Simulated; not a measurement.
Given:

ZnO:
```
ZnO
1.0
    0.00000     2.13239     2.13239
    2.13239     0.00000     2.13239
    2.13239     2.13239     0.00000
O Zn
1 1
Direct
  0.00000   0.00000   0.00000
  0.50000   0.50000   0.50000
```

This is the PBEsol-relaxed structure.

### Question
All from PBEsol in a plane-wave PAW code, unless another level is named. Predict the Young's modulus.

### Answer
185 GPa.

### Question
What about the zero-point energy?

### Answer
48.0 meV/atom.

Space group Fm-3m (rock salt). This is a known high-pressure phase of the composition, computed here at zero pressure and temperature. The PBEsol relaxation kept the symmetry of its start; phonons on a q-mesh show no instability. The volume moved by 16 % from the start of the relaxation.

Potentials: the later of the program's two PAW sets.
